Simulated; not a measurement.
A plane-wave DFT run (scalar-relativistic PAW potentials unless the input names others): input and command.

```yaml
crystal:
  lattice:
    - [-1.6848356165, 1.6848356165, 7.8499271511]
    - [1.6848356165, -1.6848356165, 7.8499271511]
    - [1.6848356165, 1.6848356165, -7.8499271511]
  atoms:
    - { symbol: Sc, position: [0.5979282429, 0.5979282429, 0.0] }
    - { symbol: Sc, position: [0.4020717571, 0.4020717571, 0.0] }
    - { symbol: Si, position: [0.25, 0.75, 0.5] }
    - { symbol: Si, position: [0.75, 0.25, 0.5] }
    - { symbol: Ru, position: [0.0, 0.0, 0.0] }
basis:
  ecutwfc: "80 eV"
kpoints:
  mp_grid: { grid: [16, 16, 16] }
hamiltonian:
  xc: pbe
scf:
  occupations: { method: gaussian, width: 0.1 }
  max_iter: 80
output:
  forces: true
  eigenvalues: true
  stress: true
```

```bash
dft run input.yaml --threads 1 --pin off --max-ram 2560MiB --backend cpu --events-out ev --progress --plain --runs-dir out
```

Abridged log:
```
Pseudopotentials: kind: paw
Pseudopotential: Sc, paw, valence charge 11, recommended cutoff 420 eV (normal)
Pseudopotential: Si, paw, valence charge 4, recommended cutoff 420 eV (normal)
Pseudopotential: Ru, paw, valence charge 16, recommended cutoff 420 eV (normal)
Functional definition: PBE
Crystal: 5 atoms, lattice volume = 89.133 Å³
Basis set: ecut = 80 eV, 147 PW (Γ), FFT grids on a1+a3, a2+a3, a3, exchange–correlation on 30×30×48 points (8 copies of the dense FFT grid, shifted against one another)
Bands: 28, of which v1, the nominal top of the filled ones, is band 23 counted from 1 (22 counted from 0)
Symmetry: 16 space group operations
Space group: I4/mmm (ITA 139), of the structure as read, at distance tolerance 4.5e-5 Å
k-points: 349 of 4096
Initial density: superposition of atomic densities (neutral atoms: chi_scale 0, normalization atom), corrected by the library's trained network
Initial wavefunctions: pseudopotential atomic-orbital guess
Functional: x = pbe(κ = 0.804, μ = 0.21951497), c = pbe(β = 0.06672455)
SCF iter   1: F=—  HF=-11106.297761 eV  |F-HF|=—  |Δ(HF+E_count)|=         —  Δρ=6.07e-1  dr2=5.11e2  ethr=1.77e-3  ⟨swp⟩=7.0  Hψ=45212  notcnv=0
SCF iter   2: F=—  HF=-10971.682219 eV  |F-HF|=—  |Δ(HF+E_count)|=    1.35e2  Δρ=3.86e-1  dr2=1.72e2  ethr=1.77e-3  ⟨swp⟩=3.6  Hψ=26790  notcnv=0  defer=144
SCF iter   3: F=—  HF=-10886.478823 eV  |F-HF|=—  |Δ(HF+E_count)|=    8.52e1  Δρ=8.54e-2  dr2=9.86e0  ethr=1.77e-3  ⟨swp⟩=6.3  Hψ=41640  notcnv=0  defer=181
SCF iter   4: F=—  HF=-10884.002186 eV  |F-HF|=—  |Δ(HF+E_count)|=    2.48e0  Δρ=1.99e-2  dr2=3.80e-1  ethr=1.77e-3  ⟨swp⟩=4.6  Hψ=25726  notcnv=0  defer=174
SCF iter   5: F=—  HF=-10883.829078 eV  |F-HF|=—  |Δ(HF+E_count)|=   1.73e-1  Δρ=5.30e-3  dr2=4.44e-2  ethr=8.26e-4  ⟨swp⟩=2.9  Hψ=18091  notcnv=0  defer=202
SCF iter   6: F=—  HF=-10883.821546 eV  |F-HF|=—  |Δ(HF+E_count)|=   7.53e-3  Δρ=1.08e-3  dr2=3.20e-3  ethr=9.65e-5  ⟨swp⟩=2.1  Hψ=12531  notcnv=0  defer=194
SCF iter   7: F=—  HF=-10883.820967 eV  |F-HF|=—  |Δ(HF+E_count)|=   5.79e-4  Δρ=3.29e-4  dr2=3.52e-4  ethr=6.96e-6  ⟨swp⟩=1.9  Hψ=11103  notcnv=0  defer=193
SCF iter   8: F=—  HF=-10883.820943 eV  |F-HF|=—  |Δ(HF+E_count)|=   2.41e-5  Δρ=1.12e-4  dr2=1.98e-5  ethr=7.65e-7  ⟨swp⟩=2.0  Hψ=12091  notcnv=0  defer=193
SCF iter   9: F=—  HF=-10883.850328 eV  |F-HF|=—  |Δ(HF+E_count)|=   2.94e-2  Δρ=9.14e-5  dr2=1.30e-5  ethr=4.30e-8  ⟨swp⟩=2.7  Hψ=17682  notcnv=0  defer=193
SCF iter  10: F=—  HF=-10883.850327 eV  |F-HF|=—  |Δ(HF+E_count)|=   1.20e-6  Δρ=6.22e-5  dr2=6.77e-6  ethr=2.83e-8  ⟨swp⟩=1.0  Hψ=9592  notcnv=0  defer=193
SCF iter  11: F=—  HF=-10883.850326 eV  |F-HF|=—  |Δ(HF+E_count)|=   4.68e-7  Δρ=2.90e-5  dr2=1.26e-6  ethr=1.47e-8  ⟨swp⟩=1.4  Hψ=9801  notcnv=0  defer=193
SCF iter  12: F=-10883.850326 eV  HF=-10883.850326 eV  |F-HF|=1.65e-8  |Δ(HF+E_count)|=   9.79e-8  Δρ=6.80e-6  dr2=4.64e-8  ethr=2.17e-10  ⟨swp⟩=9.2  Hψ=52773  notcnv=0
Error: refused after 12 iterations: one_centre_occupation = 2.58e0 (threshold 2.00e0); read on the Ru atom at site 4 (counted from 0), in its partial waves of l = 1. The loop had accepted its state. The figure is how many electrons the atom's PAW partial-wave expansion lays in one spin orbital inside its sphere. Of a state that the partial waves describe, at an atom whose sphere does not reach far into another's, it is at most what a level can hold: about one, and more with the corrected tetrahedra; the threshold leaves room over one. Most likely the run has filled a ghost state, a level that  ...
```

Question: Find the fault.

Answer: The fault is a cutoff far too low (basis.ecutwfc: 420 → "80 eV", the first being the value of the sound run). Setting it back cures it. The log, from which this was withheld above, says: «Warning: basis.ecutwfc = 80 eV is below the records' recommended 420 eV, and the density's cutoff is lower with it unless basis.ecutrho_ratio is high enough to keep the records' density cutoff: compare with a run at a higher cutoff» The SCF loop closed, but the program refused the state that it reached. A reference run on usual settings, whose relaxation ended at this geometry, converged, and the end of its own relaxation has pressure 0.01 GPa, largest force 0.002 eV/Å, no gap on the mesh.

Time: 11 s on 1 thread of Arm Neoverse V2, on a shared host, peak memory 0.37 GiB.